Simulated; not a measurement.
The cell below belongs to a search over invented structures; it isn't taken from experiment.

Input and command of a plane-wave DFT calculation:

```yaml
crystal:
  lattice:
    - [4.48744306, 0.0, 0.0]
    - [0.0, 4.48744306, 0.0]
    - [0.0, 0.0, 7.09654674]
  atoms:
    - { symbol: Ge, position: [0.74592508, 0.0, 0.5] }
    - { symbol: Ge, position: [0.25407492, 0.0, 0.5] }
    - { symbol: Ge, position: [0.0, 0.74592508, 0.5] }
    - { symbol: Ge, position: [0.0, 0.25407492, 0.5] }
    - { symbol: As, position: [0.5, 0.5, 0.5] }
    - { symbol: As, position: [0.5, 0.5, 0.77823228] }
    - { symbol: As, position: [0.5, 0.5, 0.22176772] }
basis:
  ecutwfc: 420
kpoints:
  mp_grid: { grid: [4, 4, 3] }
hamiltonian:
  xc: pbe
scf:
  occupations: { method: gaussian, width: 0.2 }
  lower_state_search: "off"
output:
  forces: true
  stress: true
  eigenvalues: true
relax:
  adjacent_minimum: "off"
  f_tol: 0.08
  max_steps: 16
  cell: { stress_tol: 0.8 }
```

```bash
dft run input.yaml --threads 1 --pin off --max-ram 2560MiB --backend cpu --events-out ev --progress --plain --runs-dir out
```

Processor: Arm Neoverse V2, 1 thread, on a host shared with other jobs.

Estimate time, memory and problem size.

About 2.6 min, peak memory 0.54 GiB. It solves 61 bands at 12 k points (after reduction by symmetry) with about 5193 plane waves (on the last cell), in 100 SCF iterations over 15 ionic steps.
